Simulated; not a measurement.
MnF₂:
```xyz
6
Lattice="3.4904 -3.4904 0.0000 3.4904 3.4904 0.0000 0.0000 0.0000 3.3209" Properties=species:S:1:pos:R:3 pbc="T T T"
Mn     0.0000     0.0000     0.0000
Mn     3.4904     0.0000     1.6604
F      3.4904     1.3718     0.0000
F      5.6091     0.0000     1.6604
F      3.4904    -1.3718     0.0000
F      1.3718     0.0000     1.6604
```
The run is spin-polarised.

Relaxed with PBE. Signs of the starting moments, in the order of the atoms: + − 0 0 0 0.

Problem. Give charges and volumes of the independent atoms from Bader basins, the unnamed program at the PBE level (PAW).

Solution. 

```tsv
atom	Bader charge (e)	Bader volume (Å³)
Mn1	+1.59	10.6
Mn2	+1.59	10.6
F3	-0.80	14.9
```

Space group P4_2/mnm (rutile). The cell was relaxed with PBE under the symmetry of its start, as lowered by the spin order; of distortions, only those at the zone centre were tested. The final state is antiferromagnetic, chosen from 5 collinear starts compared on coarse meshes (ties went to the first, and starts can fall back to one state), not a proven ground state. No Hubbard U is applied.

Potentials: the later of the program's two PAW sets.
